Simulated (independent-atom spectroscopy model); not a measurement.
Calculated thin-foil intensities (RBEB ionisation, xraylib yields and rates) for an ideal detector. Only a fixed set of main lines is modelled (Kα, Kβ; from Sc Lℓ, Lη, Lα, Lβ1-4,6,15, Lγ1-3; from Gd Mα and Mβ, which are rough), and Siegbahn partners within 80 eV are merged at their weighted mean. Lines under 0.5 % are left out. Conditions: 300 keV beam, spectrum up to 20 keV.

Problem. Every element of the compound shows at least one peak. Which elements are present, and in what ratio?

```tsv
energy (keV)	relative intensity
0.525	82.6
1.582	4.0
1.649	1.5
1.806	100.0
1.872	43.0
1.902	0.59
1.943	6.0
1.979	43.8
2.052	17.0
2.196	0.76
3.690	14.0
4.013	1.8
8.041	1.4
9.167	29.1
10.510	1.9
10.708	11.0
10.868	2.2
10.919	5.3
12.513	2.1
12.924	0.60
14.142	63.7
15.832	10.1
16.085	1.3
```

In this model the signal per atom, relative to the largest, is 0.314 for the peak at 0.525, 0.652 for the peak at 1.806, 1.00 for the peak at 1.979, 0.637 for the peak at 3.690.

Solution. Sr₇CaIr₂O₁₂. Assignments: 0.525 O Kα1,2, 1.582 Sr Lℓ, 1.649 Sr Lη, 1.806 Sr Lα1,2, 1.872 Sr Lβ1, 1.902 Sr Lβ6, 1.943 Sr Lβ3,4, 1.979 Ir Mα1,2, 2.052 Ir Mβ, 2.196 Sr Lγ2,3, 3.690 Ca Kα1,2, 4.013 Ca Kβ1,3, 8.041 Ir Lℓ, 9.167 Ir Lα1,2, 10.510 Ir Lβ4, 10.708 Ir Lβ1, 10.868 Ir Lβ3, 10.919 Ir Lβ2,15, 12.513 Ir Lγ1, 12.924 Ir Lγ3, 14.142 Sr Kα1,2, 15.832 Sr Kβ1,3, 16.085 Sr Kβ2. Intensity over signal per atom gives O 82.6/0.314 ≈ 260, Sr 100.0/0.652 ≈ 150, Ir 43.8/1.00 ≈ 44, Ca 14.0/0.637 ≈ 22, in the ratio 12 : 7 : 2 : 1.
